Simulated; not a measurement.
PbS (rock salt, space group No. 225) at seven volumes, plane-wave PAW PBEsol, scaled uniformly. One row is withheld.

| V (Å³/atom) | P (GPa) |
|---|---|
| 23.395 | 6.67 |
| 24.166 | 4.01 |
| 24.937 | ? |
| 25.708 | 0.00 |
| 26.480 | -1.67 |
| 27.251 | -3.09 |
| 28.022 | -4.29 |

**Question.** Fit the shown pressures and predict the withheld one.

**Answer.** P = (3/2)B₀(x^(7/2) − x^(5/2))[1 + (3/4)(B′ − 4)(x − 1)] with x = (V₀/V)^(2/3). Least squares on the six rows gives V₀ = 25.690 Å³/atom, B₀ = 58.8 GPa, B′ = 4.03. At V = 24.937, x = 1.0200 and P = 1.86 GPa. The run itself gave 1.96 GPa. Under compression the gap on the 8×8×8 k-mesh shrinks to about 0.07 eV and then widens again, which points to a band crossing. With fixed occupations on such a mesh, a crossing can put a small jump in the pressure that no smooth equation of state follows, so the miss, B₀ and B′ may carry a mesh error.

Space group Fm-3m (rock salt). The cell was relaxed with PBEsol under the symmetry of its start. Spin–orbit coupling is left out wherever it is not named.

Potentials: the later of the program's two PAW sets.
